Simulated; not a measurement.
AlN (rock salt, space group No. 225), DFT-PBEsol with PAW potentials: ε∞ = 5.17, cell volume 16.54 Å³. Infrared-active transverse modes:

| ω_TO (cm⁻¹) | oscillator strength S_xx (e²/amu) |
|---|---|
| 463.5 | 0.9558 |

Task: Compute the static dielectric constant.

Result: Each mode adds (4.921e7/V) S/ω²: 13.24. So ε0 = 18.4.

Task: What LO frequency does the Lyddane–Sachs–Teller relation give?

Result: ω_LO = ω_TO √(ε0/ε∞) = 875 cm⁻¹.

Space group Fm-3m (rock salt). This is a known high-pressure phase of the composition, computed here at zero pressure and temperature. The cell was relaxed with PBEsol under the symmetry of its start; phonons on a q-mesh show no instability. The volume moved by -16 % from the start of the relaxation.

Potentials: the earlier of the program's two PAW sets. The files were generated under PBE; for other functionals the program regenerates the frozen cores, and for LDA and PBEsol the local potential too.
